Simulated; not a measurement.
**CoGe: anisotropy from total energies**

Method: DFT PBE, spin-orbit coupling, plane waves, PAW.

```
CELL_PARAMETERS angstrom
1.45996 1.45996 3.46422
1.45996 3.46422 1.45996
3.46422 1.45996 1.45996
ATOMIC_POSITIONS crystal
Co 0.00000 0.00000 0.00000
Ge 0.50000 0.50000 0.50000
```

```json
{
  "plane-wave cutoff": "420 eV",
  "Γ-centred k-mesh": "18×18×18",
  "occupation rule": "Gaussian smearing, 0.1 eV",
  "list of starting moments (μB, in atom order)": "2 0",
  "check for lower electronic states after the SCF": "on"
}
```

The moments start along each conventional axis in turn. Free energies count from the first axis and are rough on this mesh. The states are those that the runs reached from these starts; a lower one can exist.

| axis | Cartesian direction | ΔF (meV/cell) | site spin moments along the axis, as the non-collinear run integrates them (μB) |
| --- | --- | --- | --- |
| c | 0.577 0.577 0.577 | 0.000 | Co +0.25 |
| a | 0.707 -0.707 0.000 | -0.086 | Co +0.25 |

Cost: 2 runs of about 17 core-minutes in all, on Intel Xeon Processor @ 2.70GHz (shared hosts).